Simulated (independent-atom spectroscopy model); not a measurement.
X-ray reflectivity of WS₂ / ZnO / CuO / Nb₂O₅ / SiC

Simulated: specular X-ray reflectivity by Parratt recursion with Névot-Croce roughness and Henke factors; no beam divergence or background; θ is the grazing angle of incidence, not 2θ. Photon energy 17479.3 eV; layers from the top.

| layer | density (g/cm³) | thickness (nm) | roughness of its top (nm) |
| --- | --- | --- | --- |
| WS₂ | 6.8 | 18.1 | 0.19 |
| ZnO | 5 | 3.48 | 0.62 |
| CuO | 5.43 | 1.98 | 0.66 |
| Nb₂O₅ | 4.07 | 7.78 | 0.66 |
| SiC | 3.21 | substrate | 0.7 |

(θ (°), log₁₀ R): (0.060, -0.02), (0.070, -0.03), (0.080, -0.03), (0.090, -0.04), (0.100, -0.05), (0.110, -0.05), (0.120, -0.06), (0.130, -0.08), (0.140, -0.11), (0.150, -0.16), (0.160, -0.27), (0.170, -0.51), (0.180, -0.86), (0.190, -1.15), (0.200, -1.25), (0.210, -1.31), (0.220, -1.42), (0.230, -1.56), (0.240, -1.66), (0.250, -1.70), (0.260, -1.75), (0.270, -1.86), (0.280, -2.08), (0.290, -2.34), (0.300, -2.40), (0.310, -2.24), (0.320, -2.11), (0.330, -2.09), (0.340, -2.17), (0.350, -2.36), (0.360, -2.64), (0.370, -2.92), (0.380, -2.94), (0.390, -2.78), (0.400, -2.65), (0.410, -2.60), (0.420, -2.61), (0.430, -2.68), (0.440, -2.82), (0.450, -3.02)

The reflectivity stays below one half from 0.17° on. Away from its ends the grid shows 2 minima deeper than 0.02 in log₁₀ R, and log₁₀ R is -3.0 at 0.45°.
